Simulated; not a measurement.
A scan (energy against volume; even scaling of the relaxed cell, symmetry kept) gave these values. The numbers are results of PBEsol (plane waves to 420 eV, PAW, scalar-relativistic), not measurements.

Bulk modulus B₀ (third-order Birch-Murnaghan fit): 242 GPa
Equilibrium volume of the fit: 10.51 Å³/atom

Question: Of these crystals, all scanned alike, which one is it?
(A) Os (fcc, Cu type)
(B) TiBe₂ (cubic Laves, MgCu2 type)
(C) Hf₃N₄ (space group I-43d)
(D) Nb₄GaSe₈ (space group F-43m)

Answer: C, Hf₃N₄ (space group I-43d). The others have, for the bulk modulus: Nb4GaSe8 77.4 GPa, Os 423 GPa, TiBe2 129 GPa

All were relaxed with their symmetry unable to fall. Hf3N4 is run without spin polarisation. Nb4GaSe8 is run without spin polarisation. Os is run without spin polarisation. Spin-orbit coupling is left out. Fcc isn't the ambient form of Os, which is hcp (space group No. 194). This structure of TiBe2 comes from the Materials Project and wasn't matched to a measured cell, so whether it has been observed is unchecked. TiBe2 is run without spin polarisation.

(Under strain, the slope of the energy per volume gives the stress and its curvature an elastic modulus.)
